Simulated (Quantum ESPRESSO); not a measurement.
```
CELL_PARAMETERS angstrom
      4.24131     0.00000     0.00000
     -2.12065     3.67308     0.00000
      0.00000     0.00000    13.63963
ATOMIC_POSITIONS crystal
  Cd 0.33333 0.66667 0.49998
  Cd 0.66667 0.33333 0.99998
  I  0.00000 0.00000 0.62680
  I  0.00000 0.00000 0.12680
  I  0.66667 0.33333 0.37323
  I  0.33333 0.66667 0.87323
```

Cell and atoms were relaxed with PBE+D3(BJ) from Materials Project entry mp-28248, within its symmetry.

Task: What does PBEsol (Quantum ESPRESSO, PseudoDojo norm-conserving, 102 Ry, scalar-relativistic) give for the electronic structure near the Fermi level?

Result: The PBEsol gap is indirect, 2.09 eV, from 25 % of the way from Γ to M to M; the smallest direct gap is 2.23 eV. Another valence extremum on the path lies within 0.02 eV, too close to call. Without spin-orbit coupling, band edges of such heavy elements can be off by tenths of an eV.

This is not the ordinary phase of the substance.
